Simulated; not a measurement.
# LiVP: settings compared

Run with:

```bash
dft run input.yaml --threads 1 --pin off --max-ram 2560MiB --backend cpu --events-out ev --progress --plain --runs-dir out
```

The input file (plane waves):

```yaml
crystal:
  lattice:
    - [4.01153112, 0.0, 0.0]
    - [-2.00576506, 3.47409103, 0.0]
    - [0.0, 0.0, 6.51741597]
  atoms:
    - { symbol: V, position: [0.3333, 0.6667, 0.059], spin: 2.3 }
    - { symbol: V, position: [0.6666, 0.3333, 0.559], spin: 2.3 }
    - { symbol: P, position: [0.3333, 0.6667, 0.444] }
    - { symbol: P, position: [0.6666, 0.3333, 0.944] }
    - { symbol: Li, position: [0.0, 0.0, 0.247] }
    - { symbol: Li, position: [0.0, 0.0, 0.747] }
kpoints:
  mp_grid: { grid: [5, 5, 3], shift: [0, 0, 0] }
magnetization:
  spin_polarized: true
scf:
  occupations: { method: fermi_dirac }
hamiltonian:
  pseudopotentials: { kind: paw }
  xc: r2scan
basis:
  ecutwfc: 500
output:
  forces: true
  stress: true
  eigenvalues: true
```

Origin of the cell: a known structure type with other elements, at an estimated volume, so it need not be a known compound.

The smearing width isn't typed, so it takes its default of 0.1 eV.

Output of this run (shortened):

```
SCF iter   1: F=—  HF=-7763.969944 eV  Δρ=1.77e-2  dr2=4.98e-1  dr2_τ=1.20e-2  dr2_m=5.73e-2  M=4.937 μB ∫|m|=5.136 μB
SCF iter   2: F=—  HF=-7764.345014 eV  Δρ=1.98e-2  dr2=5.90e-1  dr2_τ=7.17e-3  dr2_m=5.70e-2  M=5.136 μB ∫|m|=5.509 μB  defer=3  κ⁻¹=1.0e0(r=1)
SCF iter   3: F=—  HF=-7764.557444 eV  Δρ=1.73e-2  dr2=5.38e-1  dr2_τ=5.25e-3  dr2_m=3.10e-2  M=5.188 μB ∫|m|=5.588 μB  defer=3  κ⁻¹=1.4e-2(r=2)
SCF iter   4: F=—  HF=-7765.343082 eV  Δρ=8.60e-3  dr2=2.33e-1  dr2_τ=1.28e-3  dr2_m=3.89e-3  M=5.442 μB ∫|m|=5.927 μB  defer=11  κ⁻¹=4.9e-3(r=3)
SCF iter   5: F=—  HF=-7765.524789 eV  Δρ=4.28e-3  dr2=4.01e-2  dr2_τ=8.21e-4  dr2_m=4.59e-3  M=5.797 μB ∫|m|=6.377 μB  defer=13
[… 7 lines left out …]
SCF iter  13: F=—  HF=-7765.582396 eV  Δρ=1.36e-5  dr2=5.53e-7  dr2_τ=9.93e-9  dr2_m=2.67e-8  M=5.792 μB ∫|m|=6.396 μB  defer=13  κ⁻¹=6.0e-6(r=8)
SCF iter  14: F=—  HF=-7765.582396 eV  Δρ=1.76e-5  dr2=4.28e-7  dr2_τ=6.33e-9  dr2_m=4.60e-8  M=5.792 μB ∫|m|=6.395 μB  defer=13  κ⁻¹=4.3e-6(r=8)
SCF iter  15: F=—  HF=-7765.582396 eV  Δρ=6.30e-6  dr2=9.23e-8  dr2_τ=1.76e-9  dr2_m=4.79e-9  M=5.792 μB ∫|m|=6.396 μB  defer=13  κ⁻¹=1.5e-6(r=8)
SCF iter  16: F=—  HF=-7765.582396 eV  Δρ=9.01e-6  dr2=5.89e-8  dr2_τ=1.72e-9  dr2_m=3.20e-8  M=5.792 μB ∫|m|=6.396 μB  κ⁻¹=2.3e-6(r=8)
SCF iter  17: F=-7765.582396 eV  HF=-7765.582396 eV  Δρ=3.22e-6  dr2=6.07e-9  dr2_τ=3.11e-10  dr2_m=5.86e-9  M=5.792 μB ∫|m|=6.396 μB
SCF 1 converged in 17 iterations: F = -7765.582396 eV  dr2 = 6.07e-9
this state was not tested for a lower state beside it, because the mixer in use, unlike msr1, does not test its closes by its own steps (another_mixer; see scf.mixing.algorithm and scf.lower_state_search)
SCF converged after 17 iterations
Magnetization: 5.7925 μB (23.8962 up, 18.1038 down)
Absolute magnetization: 6.3977 μB (∫|ρ↑−ρ↓|, with the PAW one-centre terms)
Spin contamination: 0.1445 ħ² per cell (⟨S²⟩ above its minimum at these occupations)
Per-site moments (μB) at R_I (Å): [(2.279865, 1.004064), (2.279865, 1.004064), (-0.093534, 1.004064), (-0.093534, 1.004064), (0.072651, 1.080746), (0.072651, 1.080746)]
Free energy (F): -7765.582396 eV
Harris-Foulkes:  -7765.582396 eV  (|F-HF|=7.09e-8)
Internal energy: -7765.505381 eV  (E = F + TS)
E sigma→0 (E₀):  -7765.543888 eV
Entropy (-TS):   -0.077015 eV (-12.836 meV/atom)
Fermi energy:    9.374005 eV
--- Per-component energies (eV) ---
  E_band       = -632.333824
  E_kinetic    = 860.194241
  E_local      = -3134.819322  (includes V_loc(G=0)·N_el)
  E_nonlocal   = -79.385113
  E_hartree    = 1344.168838
  E_xc         = -391.378519
  E_vxc        = -529.303522  (∫ρ·V_xc dr)
  E_paw        = -3446.669811  (= ΣΔE_a)
  E_vpaw       = -470.050790  (= ΣTr[D̂ρ^β])
  E_aug_tail   = 0.000151  (compensation charges beyond the density's cutoff)
  E_vtau       = 32.695278  (kinetic-family band-sum trace: ∫τ·v_τ [+ j·A + Jᵃ·Aᵃ] dr)
  E_ewald      = -2916.902600
  E_core_change = -0.713246  (= ΣΔE_core)
[… 5 lines left out …]
  atom   2  V      0.000385     0.001813    -0.793010
  atom   3  P      0.000187    -0.001783     0.028182
  atom   4  P      0.000187     0.001783     0.028182
  atom   5  Li    -0.000573     0.000252     0.764873
  atom   6  Li    -0.000573    -0.000252     0.764873
  max |Σ_I F_I| component: 9.11e-5 eV/Å
--- Stress (GPa, compression-positive) ---
        3.948791       0.000000       0.000132
        0.000000       3.956419      -0.000000
        0.000132      -0.000000      -3.033029
  P = ⅓ Tr σ = 1.6241 GPa (16.241 kbar)
```

The same input was run again with these changes:

1. `scf.n_extra_bands` default → 4; `magnetization` { spin_polarized: true } → default (starts: off); `scf.mixing.algorithm` default → broyden; `scf.mixing.beta` default → 0.2; `scf.mixing.ndim` default → 2; typed moments: none
2. `accuracy` default → medium; `scf.eigensolver.kind` default → davidson; `basis.precision` default → f64
3. `kpoints.mp_grid.grid` [5, 5, 3] → [4, 4, 2]; `scf.algorithm` default → density_mixing
4. `scf.occupations` { method: fermi_dirac } → { method: fixed }; `scf.max_iter` default → 75

| run | end | SCF iterations | P (GPa) | max force component (eV/Å) | gap on mesh (eV) | moment (μB) | ΔE(σ→0) (meV/atom) |
| --- | --- | --- | --- | --- | --- | --- | --- |
| base | converged | 17 | 1.62 | 0.793 | none | 5.79 | 0 |
| 1 | converged | 15 | -7.52 | 0.853 | none | – | 232.82 |
| 2 | converged | 18 | 1.62 | 0.793 | none | 5.79 | 0.00 |
| 3 | converged | 18 | 0.64 | 0.807 | none | 5.49 | 1.54 |
| 4 | input refused | 0 | – | – | – | – | – |

Energies are compared only where functional, datasets, charge and starting cell are the same.

Not properties of the system: run 1 (too coarse or loose: spin switched off), run 3 (too coarse or loose: `kpoints.mp_grid.grid` = [4, 4, 2]).

Caveats of the base run: one start, so the magnetic state may not be the lowest; the k mesh is coarse if the cell is a metal.

Run 1: no spin polarisation, so a magnetic state may lie lower.

Time of the base run: 34 s on 1 thread of Intel(R) Xeon(R) 6975P-C (Granite Rapids) (shared host), peak memory 0.71 GiB, from the program's own first density.
